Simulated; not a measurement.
Polymorphs of TaN, each relaxed with plane-wave PAW PBEsol:

A: Pm-3m
a = b = c = 4.2132 Å, α = β = γ = 90.00°

```csv
atom,site,symmetry,x,y,z
Ta,3c,4/mm.m,0.0000,0.5000,0.5000
N,3d,4/mm.m,0.0000,0.0000,0.5000
```

B: P-6m2
a = 2.924 Å, b = 2.924 Å, c = 2.871 Å, α = 90.00°, β = 90.00°, γ = 120.00°

| atom | site | symmetry | x | y | z |
|---|---|---|---|---|---|
| Ta | 1b | -6m2 | 0.0000 | 0.0000 | 0.5000 |
| N | 1e | -6m2 | 0.6667 | 0.3333 | 0.0000 |

C: rock salt (Fm-3m)
a = 4.3757 Å, b = 4.3757 Å, c = 4.3757 Å, α = 90.00°, β = 90.00°, γ = 90.00°

```tsv
atom	site	symmetry	x	y	z
N	4a	m-3m	0.0000	0.0000	0.0000
Ta	4b	m-3m	0.5000	0.5000	0.5000
```

Problem. Put the candidates in order of energy per atom at 0 K, lowest first, for PBEsol.

Solution. B (+0 meV/atom), C (+294 meV/atom), A (+509 meV/atom)

Typed or built starts, not in the databases checked: A. None of the candidates is the usual ambient phase, hexagonal ε-TaN. All cells were relaxed under the symmetry of their starts (and spin orders); stability against distortions was not tested throughout. Rows with no word on spin ran without spin polarisation. Spin–orbit coupling is left out wherever it is not named.

Energies hold the estimated change up to a 700 eV cutoff; steps of a few meV lie near the error of the meshes.

Potentials: the later of the program's two PAW sets.
